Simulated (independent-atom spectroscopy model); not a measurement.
Calculated: specular X-ray reflectivity by Parratt recursion with Névot-Croce roughness and Henke factors; no beam divergence or background; θ is the grazing angle of incidence, not 2θ. Photon energy 8047.8 eV (λ = 1.5406 Å).

Task: A film of Ir lies on InP (density 4.81 g/cm³, roughness 0.22 nm). What thickness, density and surface roughness give this curve?

(θ (°), log₁₀ R): (0.080, -0.01), (0.110, -0.02), (0.140, -0.02), (0.170, -0.03), (0.200, -0.03), (0.230, -0.04), (0.260, -0.05), (0.290, -0.05), (0.320, -0.06), (0.350, -0.07), (0.380, -0.08), (0.410, -0.09), (0.440, -0.11), (0.470, -0.13), (0.500, -0.15), (0.530, -0.19), (0.560, -0.27), (0.590, -0.46), (0.620, -0.74), (0.650, -0.94), (0.680, -1.23), (0.710, -1.30), (0.740, -1.48), (0.770, -1.81), (0.800, -1.61), (0.830, -2.04), (0.860, -2.17), (0.890, -1.91), (0.920, -2.42), (0.950, -2.65), (0.980, -2.18), (1.010, -2.54), (1.040, -3.51), (1.070, -2.52), (1.100, -2.58), (1.130, -3.85), (1.160, -3.05), (1.190, -2.71), (1.220, -3.17), (1.250, -4.17), (1.280, -3.03), (1.310, -3.03), (1.340, -3.80), (1.370, -3.63), (1.400, -3.18), (1.430, -3.37), (1.460, -4.03), (1.490, -3.57), (1.520, -3.38), (1.550, -3.66)

Result: The curve was made with thickness 36.2 nm, density 21.56 g/cm³ and roughness 0.97 nm. In a fit the fringe spacing fixes the thickness, the fringe contrast, and the critical angle where the film's is the higher one, the density, and the decay at high angle the roughness. Three successive clear minima on this grid, from 1.25° to 1.46°, give λ/(2Δsin θ) ≈ 42 nm without a refraction correction.
